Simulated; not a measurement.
This cell of hypothetical CoSi2 (space group P6/mmm) is off equilibrium:

```xyz
3
Lattice="3.9766 0.0000 0.0000 -1.9883 3.4438 0.0000 0.0000 0.0000 2.3919" Properties=species:S:1:pos:R:3 pbc="T T T"
Co     0.0000     0.0000     0.0000
Si     0.0000     2.2959     1.1960
Si     1.9883     1.1479     1.1960
```

These are PBEsol (plane waves to 420 eV, PAW, scalar-relativistic) values and carry that method's errors. k mesh 13×13×19 (Γ-centred), Fermi-Dirac smearing 0.05 eV. The energy includes the smearing's −TS. Compression counts positive. CoSi2 is run without spin polarisation. CoSi2 was placed on the given prototype; in this space group it isn't among the measured cells at hand, so it is a hypothetical phase, unless it forms under other conditions; the measured ambient cells at hand have space group No. 225. CoSi2 was relaxed with its symmetry unable to fall.

Question: What is the stress tensor (GPa)?

Answer: 
```
   21.0      0.0      0.0
    0.0     21.0      0.0
    0.0      0.0     23.0
```
The pressure, a third of the trace, is 21.7 GPa.

Question: It is the relaxed cell scaled evenly to V/V₀ = 0.900, atoms relaxed where free. What is its energy relative to the relaxed cell?

Answer: 75 meV/atom.

(Under strain, the slope of the energy per volume gives the stress and its curvature an elastic modulus.)
